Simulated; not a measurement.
SnS2:
```
SnS2
1.0
    3.66271     0.00000     0.00000
   -1.83135     3.17200     0.00000
    0.00000     0.00000     6.00770
Sn S
1 2
Cartesian
  0.00000   0.00000   0.00000
  0.00000   2.11466   1.46194
  1.83135   1.05733   4.54576
```

The unnamed program at the r²SCAN+D4 level (PAW) gives a gap of 1.79 eV without spin–orbit coupling, maximum on the K–Γ line, 73 % of the way from K, minimum off the standard path, at k = (0.000, 0.466, 0.320).

Q: What happens when spin–orbit coupling is switched on?

A: The gap is nearly the same, to 1.79 eV; maximum on the K–Γ line, 73 % of the way from K, minimum off the standard path, at k = (0.000, 0.466, 0.320).

Q: Give the electron effective mass with spin–orbit coupling.

A: 0.24, 0.72, 0.81 mₑ (principal values).

Q: Give the hole effective mass with spin–orbit coupling.

A: 0.54, 3.6, 7.4 mₑ (principal values).

Space group P-3m1 (CdI2 type). The cell was relaxed with r²SCAN+D4 under the symmetry of its start; of distortions, only those at the zone centre were tested.

Potentials: the later of the program's two PAW sets.
